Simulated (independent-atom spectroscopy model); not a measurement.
**Photoelectron survey of RhS₂**

Material: RhS₂, density 6.421 g/cm³ (from a cell in the Crystallography Open Database). Simulated without chemical shifts from Dirac-Slater cross sections, dipole angular factors and TPP-2M paths; analyser transmission is flat. The TPP-2M gap parameter is set to 0, which shortens the paths if the solid is an insulator. At this photon energy non-dipole terms are ignored and TPP-2M is extrapolated. Listed are full shells bound by more than 14 eV, with kinetic energy above 150 eV and area above 1 % of the strongest (a doublet is listed only if both partners pass the cuts on binding and kinetic energy, and then whole if its stronger partner passes 1 %); Auger lines and the 2s levels of N, O and F are left out, and shallow levels are bands in real solids.

Conditions: photon energy 5414.7 eV, 45° between source and analyser.

```csv
binding energy (eV),assignment,relative intensity
47.3,Rh 4p3/2,4.2
50.5,Rh 4p1/2,2.4
81.4,Rh 4s,3.1
162.5,S 2p3/2,2.3
163.6,S 2p1/2,1.2
230.9,S 2s,8.1
307.2,Rh 3d5/2,8.2
311.9,Rh 3d3/2,5.8
496.5,Rh 3p3/2,25.1
521.3,Rh 3p1/2,13.9
628.1,Rh 3s,15.3
2472.0,S 1s,80.8
3004.0,Rh 2p3/2,100.0
3146.0,Rh 2p1/2,53.3
3412.0,Rh 2s,37.8
```

Q: How do the shares of the listed intensity compare with the atomic fractions?

A: Rh: 74.5 % of the intensity, 33.3 % of the atoms; S: 25.5 % of the intensity, 66.7 % of the atoms. Subshell cross sections and mean free paths differ from peak to peak.
